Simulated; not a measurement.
HfTc:
Space group Pm-3m (No. 221); a = b = c = 3.227 Å, α = β = γ = 90.00°

```tsv
atom	site	symmetry	x	y	z
Hf	1a	m-3m	0.0000	0.0000	0.0000
Tc	1b	m-3m	0.5000	0.5000	0.5000
```

Relaxed with PBEsol.

Q: Decompose the optical modes at the zone centre into irreducible representations, and say which are infrared and Raman allowed.

A: Point group m-3m: Γ_opt = T1u. Infrared: T1u. Raman: none.

Q: Assign frequencies (DFPT, DFT-PBEsol with PAW potentials).

A: T1u 191 cm⁻¹.

The workflow started from an entry of the Crystallography Open Database (COD). Its standing as an ambient phase is unchecked. The cell was relaxed with PBEsol under the symmetry of its start; of distortions, only those at the zone centre were tested. The run is not spin-polarised. As this level gives no gap, phonon frequencies hold no LO–TO term and depend on the k-mesh and smearing (Fermi–Dirac, 0.1 eV here). Spin–orbit coupling is left out wherever it is not named.

Potentials: the later of the program's two PAW sets.
